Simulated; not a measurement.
CuCl:
Space group F-43m (No. 216); a = 5.357 Å, b = 5.357 Å, c = 5.357 Å, α = 90.00°, β = 90.00°, γ = 90.00°

| atom | site | symmetry | x | y | z |
|---|---|---|---|---|---|
| Cu | 4a | -43m | 0.0000 | 0.0000 | 0.0000 |
| Cl | 4c | -43m | 0.2500 | 0.2500 | 0.2500 |
(The calculation used a cell of 2 atoms; values per cell refer to that cell.)

Relaxed with r²SCAN. The unnamed program at the r²SCAN level (PAW) gives a gap of 0.97 eV.

**Question.** What gap does HSE06 give on the same cell (PAW)?

**Answer.** 2.41 eV, 1.44 eV more. The hybrid was solved on a coarser mesh and at special points; its gap is the smallest among all of these.

```
k  v1 r²SCAN  c1 r²SCAN  v1 HSE06  c1 HSE06
-  ---------  ---------  --------  --------
Γ       0.00       0.97      0.00      2.41
X      -1.18       3.65         ?         ?
L      -0.60       3.35         ?         ?
W      -0.84       5.29         ?         ?
K      -0.94       4.49         ?         ?
```

**Question.** Top valence (v1) and lowest conduction level (c1) in eV from each method's valence maximum (which need not be a listed point): supply the withheld HSE06 values.

**Answer.** 
- X, v1 HSE06: -1.47
- X, c1 HSE06: 5.00
- W, v1 HSE06: -1.08
- W, c1 HSE06: 6.73
- K, v1 HSE06: -1.17
- K, c1 HSE06: 5.92
- L, v1 HSE06: -0.70
- L, c1 HSE06: 4.86

Cost on shared cores: the r²SCAN run (SCF on a 9×9×9 mesh, then bands and DOS) very roughly 27 core-seconds, the HSE06 run (SCF on 7×7×7, then a few points) around 2.6 core-minutes (rough); the tasks are unlike.

Symmetry was held in the r²SCAN relaxation; phonons on a q-mesh show no instability. No spin polarisation was allowed.

Potentials: the later of the program's two PAW sets.
